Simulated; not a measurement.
SiO2:
Space group C222₁ (No. 20); a = 4.8988 Å, b = 8.8031 Å, c = 8.1353 Å, α = 90.00°, β = 90.00°, γ = 90.00°

```tsv
atom	site	symmetry	x	y	z
Si	8c	1	0.0968	0.3362	0.4372
O	8c	1	0.1515	0.7195	0.0519
O	4b	.2.	0.0000	0.3459	0.2500
O	4a	2..	0.3024	0.0000	0.0000
```
(The calculation used a cell of 12 atoms; values per cell refer to that cell.)

Relaxed at zero pressure with the unnamed program at the LDA level (PAW).

**Question.** The volume is raised by 3 % and shape and atoms relax at that volume. What pressure results, and how do the axes share the change?

**Answer.** -0.4 GPa; a 1.3 %, b 0.4 %, c 1.2 %; the energy rises by 1 meV/atom.

**Question.** The gap sampled on the k-mesh is 5.55 eV before. And after?

**Answer.** 5.51 eV.

**Question.** Give the new structure.

**Answer.** 
Space group C222₁ (No. 20); a = 4.964 Å, b = 8.842 Å, c = 8.232 Å, α = β = γ = 90.00°

```json
[
 {"atom": "Si", "site": "8c", "symmetry": "1", "x": "0.0836", "y": "0.3357", "z": "0.4373"},
 {"atom": "O", "site": "8c", "symmetry": "1", "x": "0.1666", "y": "0.7212", "z": "0.0454"},
 {"atom": "O", "site": "4b", "symmetry": ".2.", "x": "0.0000", "y": "0.3436", "z": "0.2500"},
 {"atom": "O", "site": "4a", "symmetry": "2..", "x": "0.3249", "y": "0.0000", "z": "0.0000"}
]
```

The phase is kept; no other phase was compared at this pressure.

Space group C222_1. The workflow started from a Materials Project entry (that database holds measured and hypothetical structures alike); the Crystallography Open Database files this formula in space group No. 20, but the cells were not matched. It is not the phase usual at ambient conditions (quartz, space group No. 152 or 154). The cell was relaxed with LDA under the symmetry of its start; phonons on a q-mesh show weakly imaginary modes.

Potentials: the later of the program's two PAW sets.
